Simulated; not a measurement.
A run. Input:

Input:
```yaml
crystal:
  lattice:
    - [3.3967937174, 0.0, 0.0]
    - [-1.6983968587, 2.9417096507, 0.0]
    - [0.0, 0.0, 33.0]
  periodic: [true, true, false]
  atoms:
    - { symbol: Cl, position: [0.0, 0.0, 0.4481051381] }
    - { symbol: Cl, position: [0.0, 0.0, 0.5518948619] }
    - { symbol: Zr, position: [0.6666666667, 0.3333333333, 0.5] }
kpoints:
  mp_grid: { grid: [9, 9, 1] }
hamiltonian:
  xc: hse06
  pseudopotentials: { kind: paw }
scf:
  n_extra_bands: 6
  occupations: { method: fixed }
output:
  eigenvalues: true
  eigenstates:
    e_range: [-9.0, 5.2]
    kpoints:
      - [0.333333, 0.333333, 0.0]  # VBM
      - [-0.098958, 0.197917, 0.0]  # CBM
      - [0.0, 0.0, 0.0]  # GAMMA
      - [0.5, 0.0, 0.0]  # M
      - [0.3333333333, 0.3333333333, 0.0]  # K
```

Output (shortened):

```
Pseudopotential: Cl, paw, valence charge 7
Pseudopotential: Zr, paw, valence charge 12
Functional definition: HSE06
davidson cushion auto → on  (no smearing: the cushion is to keep the highest requested band from converging to the state above it …
Crystal: 3 atoms, lattice volume = 329.749 Å³
Basis set: ecut = 420 eV, 6459 PW (Γ)
Bands: 19, of which v1, the nominal top of the filled ones, is band 13 counted from 1 (12 counted from 0)
Symmetry: 12 space group operations
Space group: P-6m2 (ITA 187), of the structure as read, at distance tolerance 6.9e-5 Å
k-points: 12 of 81 (time reversal used)
SCF iter   1: F=—  HF=-6347.861234 eV  |F-HF|=—  |Δ(HF+E_count)|=         —  Δρ=1.89e-3  dr2=1.65e-2  ethr=1.77e-3  ⟨swp⟩=15.2  Hψ=1287  notcnv=2
preconditioner: auto → none
SCF iter   2: F=—  HF=-6347.867299 eV  |F-HF|=—  |Δ(HF+E_count)|=   6.07e-3  Δρ=1.19e-3  dr2=1.43e-2  ethr=6.33e-5  ⟨swp⟩=5.9  Hψ=802  notcnv=0  defer=8
iter 3 solved again at ethr=2.08e-6 eV; its pass at ethr=5.49e-5 eV (dr2=5.41e-4 eV) is discarded
SCF iter   3: F=—  HF=-6347.864834 eV  |F-HF|=—  |Δ(HF+E_count)|=   2.47e-3  Δρ=6.58e-4  dr2=5.70e-4  ethr=2.08e-6  ⟨swp⟩=4.6  Hψ=1260  notcnv=0  defer=5
SCF iter   4: F=-6347.866813 eV  HF=-6347.866712 eV  |F-HF|=1.00e-4  |Δ(HF+E_count)|=   1.88e-3  Δρ=1.55e-4  dr2=4.76e-5  ethr=2.08e-6  ⟨swp⟩=5.1  Hψ=717  notcnv=0  defer=23
SCF 1 stopped early in 4 iterations: F = -6347.866813 eV  dr2 = 4.76e-5
Crystal: 3 atoms, lattice volume = 329.749 Å³
Exchange kernel: α = 0.2500, screened, ω = 0.2079 Å⁻¹, Wigner–Seitz truncation, v(0) = 1046.9304 eV·Å³, q-mesh 9×9×1, nearest image of the exchange supercell L …
Frozen-core exchange: fock
SCF iter   1: F=—  HF=-6351.696803 eV  |F-HF|=—  |Δ(HF+E_count)|=         —  Δρ=2.99e-3  dr2=6.90e-2  ethr=1.83e-6  ⟨swp⟩=14.5  Hψ=1430  notcnv=1
preconditioner: auto → none
SCF iter   2: F=—  HF=-6351.683079 eV  |F-HF|=—  |Δ(HF+E_count)|=   1.37e-2  Δρ=1.69e-3  dr2=3.46e-2  ethr=1.83e-6  ⟨swp⟩=8.0  Hψ=1140  notcnv=0  defer=3
SCF iter   3: F=—  HF=-6351.676085 eV  |F-HF|=—  |Δ(HF+E_count)|=   6.99e-3  Δρ=6.51e-4  dr2=2.07e-3  ethr=1.83e-6  ⟨swp⟩=6.2  Hψ=981  notcnv=0  defer=2
SCF iter   4: F=—  HF=-6351.682762 eV  |F-HF|=—  |Δ(HF+E_count)|=   6.68e-3  Δρ=4.61e-4  dr2=7.35e-4  ethr=1.83e-6  ⟨swp⟩=5.2  Hψ=825  notcnv=0  defer=8
SCF iter   5: F=—  HF=-6351.682529 eV  |F-HF|=—  |Δ(HF+E_count)|=   2.34e-4  Δρ=1.35e-4  dr2=4.64e-5  ethr=1.83e-6  ⟨swp⟩=4.5  Hψ=625  notcnv=0  defer=1
SCF iter   6: F=—  HF=-6351.682635 eV  |F-HF|=—  |Δ(HF+E_count)|=   1.06e-4  Δρ=5.41e-5  dr2=1.16e-5  ethr=1.31e-7  ⟨swp⟩=5.2  Hψ=805  notcnv=0  defer=11
SCF iter   7: F=-6351.682632 eV  HF=-6351.682632 eV  |F-HF|=4.84e-8  |Δ(HF+E_count)|=   3.24e-6  Δρ=7.14e-6  dr2=8.23e-7  ethr=4.19e-8  ⟨swp⟩=4.5  Hψ=622  notcnv=0  defer=2
SCF 2 stopped early in 7 iterations: F = -6351.682632 eV  dr2 = 8.23e-7
hybrid outer 1: dexx = +8.010e-3 eV, tail = 7.99e-6 eV
Crystal: 3 atoms, lattice volume = 329.749 Å³
Exchange kernel: α = 0.2500, screened, ω = 0.2079 Å⁻¹, Wigner–Seitz truncation, v(0) = 1046.9304 eV·Å³, q-mesh 9×9×1, nearest image of the exchange supercell L …
Frozen-core exchange: fock
SCF iter   1: F=—  HF=-6351.682573 eV  |F-HF|=—  |Δ(HF+E_count)|=         —  Δρ=1.16e-5  dr2=3.14e-7  ethr=1.54e-7  ⟨swp⟩=4.7  Hψ=585  notcnv=0
preconditioner: auto → none
SCF iter   2: F=-6351.682573 eV  HF=-6351.682573 eV  |F-HF|=8.43e-9  |Δ(HF+E_count)|=   3.41e-9  Δρ=6.19e-6  dr2=4.93e-8  ethr=1.01e-9  ⟨swp⟩=5.4  Hψ=803  notcnv=0  defer=1
SCF 3 converged in 2 iterations: F = -6351.682573 eV  dr2 = 4.93e-8
hybrid outer 2: dexx = +1.261e-7 eV, tail = 1.17e-7 eV, Δε = 7.66e-4 eV (about 9.21e-5 eV left of the loop's levels)
the search or the solves at the SCF's close seem to have found levels that the self-consistency loop had missed (the run counts 1) …
NSCF: frozen V_eff on 5 k-points
hybrid SCF converged: 2 outer / 9 inner (+4 warm-up), last move |dexx| = 1.26e-7 eV, tail = 1.17e-7 eV
Stability not checked (fock_operator)
Free energy (F): -6351.682573 eV
Frozen-core exchange: fock
Harris-Foulkes:  -6351.682573 eV  (|F-HF|=8.43e-9)
Internal energy: -6351.682573 eV  (E = F + TS)
E sigma→0 (E₀):  -6351.682573 eV
Fermi energy:    -4.369755 eV
--- Per-component energies (eV) ---
  E_band       = -552.623628
  E_kinetic    = 656.411532
  E_local      = -42010.031208  (includes V_loc(G=0)·N_el)
  E_nonlocal   = 134.823507
  E_hartree    = 20608.384431
  E_xc         = -302.523535
  E_vxc        = -347.744344  (∫ρ·V_xc dr)
  E_exx        = -62.073525  (= α·E_x^exact, valence–valence)
  E_paw        = -4287.896866  (= ΣΔE_a)
  E_vpaw       = -78.700748  (= ΣTr[D̂ρ^β])
  E_aug_tail   = 0.000204  (compensation charges beyond the density's cutoff)
  E_ewald      = 18911.839286
  E_core_change = -0.616399  (= ΣΔE_core)
  E_smearing   =  0.000000  (= −TS)
  E_closure    =  0.000000  (closes the sum)
  Σ components = -6351.682573   (vs F -6351.682573, Δ=1.82e-12)
  [band-id]    e_kinetic+e_local+e_nonlocal+2·e_hartree+e_vxc+2·e_exx+e_vpaw+e_augmentation_tail = -552.619245   (vs E_band -552.623628, Δ=4.38e-3)
--- Band table (eV; the first three rows and the last of 12) ---
  k-point 0: bands = ["-57.4623", "-34.3869", "-33.8538", "-33.8538", "-24.0632", "-23.3849", "-12.4207", "-10.1701", "-9.5316", "-9.5316", "-9.2604", "-9.2604", "-4.9197", "-2.5730", "-2.5730", "-1.4415", "-1.4415", "-1.3128", "-0.3329"]
  k-point 1: bands = ["-57.4555", "-34.3672", "-33.9292", "-33.8687", "-23.9578", "-23.3639", "-12.2591", "-10.2954", "-9.9917", "-9.5265", "-9.4983", "-9.4061", "-4.9577", "-2.7174", "-2.4138", "-1.5393", "-1.2514", "-0.7452", "-0.0681"]
  k-point 2: bands = ["-57.4383", "-34.3168", "-34.1146", "-33.9059", "-23.6875", "-23.3090", "-11.8869", "-10.9437", "-10.7552", "-9.8888", "-9.7428", "-9.5300", "-5.1932", "-2.5833", "-1.8955", "-1.4808", "-0.8425", "0.2366", "0.5760"]
  k-point 11: bands = ["-57.3967", "-34.3108", "-34.2304", "-34.1941", "-23.1574", "-23.0031", "-11.9701", "-11.6893", "-11.1983", "-11.0862", "-10.7314", "-10.2888", "-4.3698", "-1.6954", "-1.1090", "-0.7463", "0.3900", "2.5353", "2.9178"]
  the weakly bound empty levels are not read free of the cell's end (exact_exchange)
```

Cost: very roughly 15 core-minutes on shared cores.

The points marked VBM and CBM come from a semilocal run.

The layer was cut from a bulk entry of the Materials Project (measured or hypothetical); whether that bulk phase is the ambient one, and whether the layer has been isolated, was not checked. The r²SCAN+D4 relaxation kept the symmetry of its start; whether a distortion lowers the energy is not shown. No spin polarisation was allowed. Spin–orbit coupling is left out wherever it is not named.

Potentials: the later of the program's two PAW sets.

The program is a plane-wave DFT code.
